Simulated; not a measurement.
# Mg2CdS3: a first pass over candidate cells

The calculation used DFT PBE, scalar-relativistic, plane waves, PAW. Each cell gets a short relaxation within its symmetry: 420 eV, a coarse mesh through Γ, smearing of 0.15 eV, at most 16 steps to 0.08 eV/Å and 0.8 GPa. No spin polarisation. Energies are free energies per atom, good to about 0.1 eV/atom between metallic cells, end volumes are rough, and groups of ends are read at 0.1 Å.

The candidates are structure types from databases with the species swapped, cells proposed by chemical analogy and random cells on Wyckoff sites, with guessed sizes.

| # | made from | sites | V start (Å³/atom) |
| --- | --- | --- | --- |
| 1 | proposed by analogy (Immm) | Mg 4i; Cd 2a; S 4j, 2d | 19.4 |
| 2 | Y2Ga3Ag cell (P3m1) | Mg 1c, 1c; Cd 1a; S 1b, 1b, 1a | 21.8 |
| 3 | MgSc3Ru2 cell (P4/mmm) | Mg 2h; Cd 1d; S 1a, 2g | 24.7 |
| 4 | random sites (P4/mmm) | Mg 2e; Cd 1d; S 2g, 1c | 25.1 |
| 5 | CsLi2F3 cell (I4/mmm) | Mg 4e; Cd 2a; S 4d, 2b | 17.4 |
| 6 | random sites (P-3m1) | Mg 2d; Cd 1a; S 2c, 1b | 23.1 |
| 7 | proposed by analogy (I4/mmm) | Mg 4e; Cd 2a; S 4e, 2b | 19.4 |
| 8 | CeAl3Pd2 cell (P6/mmm) | Mg 2c; Cd 1a; S 3g | 21.7 |
| 9 | LuB2Rh3 cell (P6/mmm) | Mg 2d; Cd 1b; S 3f | 21.3 |
| 10 | proposed by analogy (Cmc2_1) | Mg 8b; Cd 4a; S 4a, 8b | 22.9 |
| 11 | random sites (Immm) | Mg 4i; Cd 2b; S 4h, 2d | 23.1 |
| 12 | random sites (P6/mmm) | Mg 2c; Cd 1b; S 2e, 1a | 25.8 |
| 13 | Eu2Si3Au cell (P-6m2) | Mg 2i; Cd 1a; S 1b, 1c, 1d | 23.2 |
| 14 | random sites (Cmmm) | Mg 4h; Cd 2c; S 4f, 2d | 21.5 |
| 15 | Y2GeRh3 cell (R-3m) | Mg 6c; Cd 3a; S 9d | 21.2 |
| 16 | random sites (P4/mmm) | Mg 2h; Cd 1b; S 2g, 1c | 22.5 |
| 17 | Hf2Sb3Pd cell (P-4m2) | Mg 2g; Cd 1b; S 2g, 1a | 20.0 |
| 18 | random sites (P31m) | Mg 2b; Cd 1a; S 3c | 22.3 |
| 19 | proposed by analogy (R3m) | Mg 3a, 3a; Cd 3a; S 3a, 3a, 3a | 20.0 |
| 20 | LaAl2Cu3 cell (Cmmm) | Mg 4f; Cd 2a; S 4i, 2c | 21.5 |
| 21 | random sites (P6mm) | Mg 2b; Cd 1a; S 3c | 21.2 |
| 22 | Zr2As3Se cell (P4mm) | Mg 1b, 1a; Cd 1a; S 2c, 1b | 19.2 |
| 23 | random sites (P-3m1) | Mg 2c; Cd 1b; S 2d, 1a | 26.2 |
| 24 | proposed by analogy (P-3m1) | Mg 2d; Cd 1a; S 2d, 1b | 19.4 |
| 25 | random sites (P4/mmm) | Mg 2e; Cd 1b; S 1c, 1a, 1d | 26.5 |

Question: Which candidates end lowest after the short relaxation, and how do the others rank?

Answer: The lowest end has space group Cmc2_1 (No. 36) and 24.0 Å³/atom; only candidate 10 reaches it. The lowest start before relaxing, candidate 10, is that one. 4 other ends lie within 0.1 eV/atom of it, so the top isn't resolved yet.

| # | E start (eV/atom) | E end (eV/atom) | end group | V end (Å³/atom) | finished | same end as |
| --- | --- | --- | --- | --- | --- | --- |
| 10 | 0.03 | 0.00 | Cmc2_1 | 24.0 | yes | - |
| 1 | 0.07 | 0.06 | Immm | 19.0 | yes | - |
| 24 | 0.08 | 0.07 | P-3m1 | 19.0 | yes | - |
| 7 | 0.07 | 0.07 | I4/mmm | 19.0 | yes | - |
| 19 | 0.27 | 0.08 | R3m | 20.6 | yes | - |
| 2 | 1.19 | 0.26 | P3m1 | 20.7 | stopped early | - |
| 17 | 0.81 | 0.28 | P-4m2 | 24.3 | yes | - |
| 6 | 2.02 | 0.35 | P-3m1 | 22.7 | yes | - |
| 8 | 0.98 | 0.49 | P6/mmm | 22.3 | yes | - |
| 5 | 0.95 | 0.49 | I4/mmm | 23.8 | yes | - |
| 9 | 0.73 | 0.49 | P6/mmm | 22.5 | yes | 8 |
| 23 | 1.70 | 0.50 | P-3m1 | 23.5 | yes | - |
| 20 | 1.17 | 0.54 | Cmmm | 22.4 | yes | - |
| 15 | 1.30 | 0.63 | R-3m | 28.1 | yes | - |
| 22 | 0.95 | 0.63 | P4mm | 25.0 | yes | - |
| 16 | 2.32 | 0.68 | P4/mmm | 22.3 | stopped early | - |
| 3 | 0.97 | 0.74 | P4/mmm | 21.3 | yes | - |
| 21 | 2.27 | 0.82 | P6mm | 21.5 | yes | - |
| 11 | 1.56 | 0.94 | Immm | 23.2 | yes | - |
| 14 | 6.19 | 1.04 | Cmmm | 41.3 | yes | - |
| 13 | 1.42 | 1.10 | P-6m2 | 20.5 | yes | - |
| 4 | 1.17 | 1.16 | P4/mmm | 23.9 | yes | - |
| 18 | 3.84 | 1.29 | P31m | 28.7 | stopped early | - |
| 25 | 2.30 | 1.32 | P4/mmm | 24.2 | yes | - |
| 12 | 1.80 | 1.37 | P6/mmm | 31.7 | yes | - |

Energies count from the lowest end; groups are read at 0.1 Å. Cells stopped early, at the step cap or the time limit, are upper bounds. Ends are matched loosely, so a merged end can be a slightly distorted copy, and ends listed apart can be strained forms of one structure.

The runs shown took about 6.4 CPU minutes on Intel(R) Xeon(R) 6975P-C (Granite Rapids), a shared host. Some candidate types were left out of the draw beforehand, so a known form may be missing.
